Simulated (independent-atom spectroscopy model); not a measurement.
Calculated: angle-resolved photoelectron peak ratio of a uniform film on a substrate, with effective attenuation lengths from TPP-2M inelastic mean free paths (nominal band gaps) corrected for elastic scattering by the single-scattering albedo, Dirac-Hartree-Slater cross sections, magic-angle geometry in the dipole approximation. Angles are from the surface normal. Film AlN (2.88 g/cm³) on Al₂O₃ (3.95 g/cm³), photon energy 1253.6 eV, peaks N 1s (film) and O 1s (substrate).

Attenuation lengths: 1.91 nm for the film peak in the film, 1.66 nm for the substrate peak in the film and 1.62 nm in the substrate.

Question: The model is R = R∞·[1 − exp(−d/(L_f cos θ))]/exp(−d/(L_s cos θ)), with L_f and L_s the lengths of the film and substrate peaks in the film, and R∞ = 0.4477 the ratio of the two bulk signals. How thick is the film?

| emission angle (°) | film/substrate ratio |
| --- | --- |
| 0 | 99.8 |
| 10 | 109 |
| 20 | 142 |
| 30 | 232 |

Answer: d = 9.0 nm. At normal emission 1 − exp(−d/L_f) = 0.991 and exp(−d/L_s) = 0.00445, which gives R ≈ 99.8.
